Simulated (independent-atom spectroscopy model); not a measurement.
## Ion backscattering of Pr₃Nd

Material: Pr₃Nd, density 6.493 g/cm³ (from a DFT-relaxed cell). Simulated ion backscattering from a thin film (Rutherford cross sections with L'Ecuyer screening, mean atomic weights, no energy loss or resonances); ideal resolution, and atoms about as light as the ion give no peak.

Conditions: 2 MeV ⁴He ions, scattering angle 170°.

| energy (keV) | assignment | relative intensity | kinematic factor | cross section (b/sr) |
| --- | --- | --- | --- | --- |
| 1787 | Pr | 100.0 | 0.8933 | 4.52 |
| 1791 | Nd | 34.5 | 0.8957 | 4.67 |

Question: How do the shares of the listed intensity compare with the atomic fractions?

Answer: Pr: 74.4 % of the intensity, 75.0 % of the atoms; Nd: 25.6 % of the intensity, 25.0 % of the atoms. The Rutherford cross section grows roughly as Z².
